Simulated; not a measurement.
SiGe:
```xyz
4
Lattice="3.9197 0.0000 0.0000 0.0000 3.9256 0.0000 0.0000 0.0000 5.5340" Properties=species:S:1:pos:R:3 pbc="T T T"
Si     2.9398     0.0000     4.8713
Si     0.9799     0.0000     0.6628
Ge     0.9799     1.9628     2.0429
Ge     2.9398     1.9628     3.4911
```

Relaxed with PBEsol. Special points in fractions of this cell's reciprocal vectors: Γ (0.000, 0.000, 0.000); X (0.500, 0.000, 0.000); S (0.500, 0.500, 0.000); Y (0.000, 0.500, 0.000); Z (0.000, 0.000, 0.500); U (0.500, 0.000, 0.500); R (0.500, 0.500, 0.500); T (0.000, 0.500, 0.500).

### Question
List the band energies nearest the valence-band maximum at these points for the unnamed program at the PBEsol with spin–orbit coupling level (PAW).

### Answer
In eV from the valence-band maximum; about four levels below and three above (degenerate sets whole), none deeper than 8.9 eV; points with the same levels are listed once.

```
k                    below                above
-  -----------------------  -------------------
Γ    -0.07 -0.07 0.00 0.00  0.44 0.44 0.65 0.65
X  -1.54 -1.54 -1.54 -1.54  2.09 2.09 2.09 2.09
S  -3.00 -3.00 -3.00 -3.00  0.25 0.25 0.25 0.25
Y  -1.80 -1.80 -1.25 -1.25  1.76 1.76 2.45 2.45
Z  -2.06 -2.06 -1.81 -1.81  0.61 0.61 1.12 1.12
U  -1.35 -1.35 -1.35 -1.35  0.70 0.70 0.70 0.70
R  -3.96 -3.96 -3.96 -3.96  4.13 4.13 4.13 4.13
T  -1.34 -1.34 -1.04 -1.04  0.26 0.26 1.16 1.16
```

Space group Pmma. The start of the workflow was typed in or built on a structure type; neither database checked (COD, Materials Project) lists it. Whether it is the stable phase at ambient conditions was not checked. Symmetry was held in the PBEsol relaxation; of distortions, only those at the zone centre were tested.

Potentials: the earlier of the program's two PAW sets. The files were generated under PBE; for other functionals the program regenerates the frozen cores, and for LDA and PBEsol the local potential too.
